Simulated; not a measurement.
A starting guess for Tl:

```xyz
2
Lattice="3.4600 0.0000 0.0000 -1.7300 2.9964 0.0000 0.0000 0.0000 5.5325" Properties=species:S:1:pos:R:3 pbc="T T T"
Tl     0.0000     1.9976     4.1494
Tl     1.7300     0.9988     1.3831
```

Problem. What pressure does r²SCAN+D4 (plane waves, PAW) find here?

Solution. 1.2 GPa.

Problem. Cell and atoms are relaxed under the start's symmetry. What changes?

Solution. The volume grows by 3.4 % and the energy changes by -3 meV/atom; space group P6_3/mmc. Structure at the end of this first relaxation, on a coarse k-mesh:
```xyz
2
Lattice="3.5173 0.0000 0.0000 -1.7587 3.0461 0.0000 0.0000 0.0000 5.5382" Properties=species:S:1:pos:R:3 pbc="T T T"
Tl     0.0000     2.0307     4.1536
Tl     1.7587     1.0154     1.3845
```

The cell was relaxed with r²SCAN+D4 under the symmetry of its start. The pairwise dispersion correction was not fitted to metals. Scalar-relativistic: spin–orbit coupling is off unless named, which matters more the heavier the elements.

Potentials: the earlier of the program's two PAW sets. The files were generated under PBE; for other functionals the program regenerates the frozen cores, and for LDA and PBEsol the local potential too.
